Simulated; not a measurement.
CuCl (zinc blende, F-43m) at seven volumes, the unnamed program at the r²SCAN level (PAW), scaled uniformly. One row is withheld.

| V (Å³/atom) | P (GPa) | gap on the k-mesh (eV) |
|---|---|---|
| 17.492 | 6.79 | 1.20 |
| 18.068 | ? | ? |
| 18.645 | 1.86 | 1.04 |
| 19.222 | -0.01 | 0.97 |
| 19.798 | -1.57 | 0.91 |
| 20.375 | -2.87 | 0.85 |
| 20.951 | -3.95 | 0.80 |

Problem. Fit the shown pressures and predict the withheld one.

Solution. P = (3/2)B₀(x^(7/2) − x^(5/2))[1 + (3/4)(B′ − 4)(x − 1)] with x = (V₀/V)^(2/3). Least squares on the six rows gives V₀ = 19.218 Å³/atom, B₀ = 56.9 GPa, B′ = 5.04. At V = 18.068, x = 1.0420 and P = 4.10 GPa. The run itself gave 4.10 GPa.

Problem. Do the same for the gap.

Solution. A parabola in y = ln(V/V₀) gives E_g = 0.97 + (-2.2)y + (2)y² eV; at y = -0.0617 that is 1.11 eV. The run gave 1.11 eV.

The r²SCAN relaxation kept the symmetry of its start; phonons on a q-mesh show no instability. No spin polarisation was allowed.

Potentials: the later of the program's two PAW sets.
